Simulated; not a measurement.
# Zr₃Ag: stiffness from a series of strains

```
CELL_PARAMETERS angstrom
4.56600 0.00000 0.00000
0.00000 4.56600 0.00000
0.00000 0.00000 3.98600
ATOMIC_POSITIONS crystal
Zr 0.50000 0.50000 0.00000
Zr 0.00000 0.50000 0.50000
Zr 0.50000 0.00000 0.50000
Ag 0.00000 0.00000 0.00000
```

Atom numbers follow the list: Zr1, Zr2, Zr3, Ag4.

The cell comes from COD entry 1509571, which wasn't checked; take it as a given geometry.

Spin polarisation is left out, and whether a magnetic state lies lower isn't shown here.

These are results of DFT, LDA, all-electron LAPW, scalar-relativistic, not measurements.

Settings: a Γ-centred 7×7×8 k mesh, Fermi–Dirac smearing of 0.05 eV, basis error target 1 meV/atom, no spin polarisation.

The strain is applied along the Cartesian axes of the cell as listed (the other components stay zero). Fractional coordinates are held (clamped ions).

σ is the change of stress from the unstrained cell, whose pressure is -4.96 GPa (positive in compression); in σ tension is positive, so slopes are stress–strain coefficients at that pressure. In a metal the k mesh adds noise.

Only quantities that a quadratic follows smoothly over the whole series are listed; rougher ones are left out.

```csv
εzz,σzz (GPa),σxx (GPa)
-0.0200,-1.32,-2.26
0.0000,0.00,0.00
0.0100,0.79,0.97
0.0200,1.66,1.83
```

Fit the series and read off the stiffness at zero strain.

Least-squares fits y = p0 + p1 x + p2 x² to the rows give σzz (GPa): p1 = 74.5, p2 = 420; σxx (GPa): p1 = 102, p2 = -540. So C33 = 75 GPa and C13 = 102 GPa, for these axes.

One run, at εzz = -0.0100, is withheld. Predict its row.

The fits give -0.70, -1.08; the run gave -0.69, -1.08.

Timing: 5 timed runs behind this (inputs of 4 atoms) took 41 s to 2.1 min of wall time each (median 43 s), on one thread of Arm Neoverse V1 or Intel Xeon 6975P-C (Granite Rapids). Launch command: `dft run input.yaml --threads 1 --pin off --max-ram 4096MiB --backend cpu --events-out ev --progress --plain --runs-dir out`. The hosts were shared with other jobs. The program was a development build.
